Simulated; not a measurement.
YSi2:
```xyz
3
Lattice="4.0596 0.0000 0.0000 -2.0298 3.5157 0.0000 0.0000 0.0000 3.9086" Properties=species:S:1:pos:R:3 pbc="T T T"
Y      0.0000     0.0000     0.0000
Si     0.0000     2.3438     1.9543
Si     2.0298     1.1719     1.9543
```

Relaxed with PBEsol. Special points in fractions of this cell's reciprocal vectors: Γ (0.000, 0.000, 0.000); M (0.500, 0.000, 0.000); K (0.333, 0.333, 0.000); A (0.000, 0.000, 0.500); L (0.500, 0.000, 0.500); H (0.333, 0.333, 0.500).

**Question.** List the band energies nearest the Fermi level at these points for DFT-PBEsol with PAW potentials.

**Answer.** In eV from the Fermi level; about four levels below and three above (degenerate sets whole), none deeper than 8.9 eV; points with the same levels are listed once.

```
k                          below                above
-  -----------------------------  -------------------
Γ  -3.48 -3.48 -2.05 -1.44 -1.19  1.06 1.06 2.62 2.62
M        -8.79 -3.92 -2.69 -2.33       1.07 1.62 2.84
K              -6.22 -1.46 -1.46       0.94 0.94 1.25
A  -2.50 -2.50 -1.21 -1.21 -0.03       0.55 0.55 2.48
L        -4.56 -3.42 -3.25 -0.27       3.56 3.66 4.09
H              -4.91 -3.04 -3.04       1.37 2.57 2.57
```

Space group P6/mmm. Its axis ratio c/a = 0.96 is that of an idealised cell with every silicon site filled; the real hexagonal silicide is silicon-deficient (YSi2−x), so its cell and bands can differ. The cell was relaxed with PBEsol under the symmetry of its start. At this level the shear constant C66 comes out slightly negative (−2.5 GPa), which hints at a mechanical instability, but shear constants of metals are sensitive to the k-mesh and smearing. The run is not spin-polarised. Scalar-relativistic: spin–orbit coupling is off unless named, which matters more the heavier the elements.

Potentials: the later of the program's two PAW sets.
